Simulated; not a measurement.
RbBr (rock salt, space group No. 225) at seven volumes, DFT-r²SCAN with PAW potentials, scaled uniformly. One row is withheld.

| V (Å³/atom) | P (GPa) | gap on the k-mesh (eV) |
|---|---|---|
| 37.790 | ? | ? |
| 39.036 | 1.01 | 5.05 |
| 40.282 | 0.46 | 4.97 |
| 41.528 | 0.00 | 4.89 |
| 42.773 | -0.38 | 4.81 |
| 44.019 | -0.70 | 4.74 |
| 45.265 | -0.97 | 4.68 |

### Question
Fit the shown pressures and predict the withheld one.

### Answer
P = (3/2)B₀(x^(7/2) − x^(5/2))[1 + (3/4)(B′ − 4)(x − 1)] with x = (V₀/V)^(2/3). Least squares on the six rows gives V₀ = 41.533 Å³/atom, B₀ = 13.9 GPa, B′ = 4.98. At V = 37.790, x = 1.0650 and P = 1.66 GPa. The run itself gave 1.68 GPa.

### Question
Do the same for the gap.

### Answer
A parabola in y = ln(V/V₀) gives E_g = 4.89 + (-2.6)y + (2)y² eV; at y = -0.0944 the fit, with its coefficients unrounded, gives 5.14 eV. The run gave 5.15 eV.

Space group Fm-3m (rock salt). The r²SCAN relaxation kept the symmetry of its start. Scalar-relativistic: spin–orbit coupling is off unless named, which matters more the heavier the elements.

Potentials: the later of the program's two PAW sets.
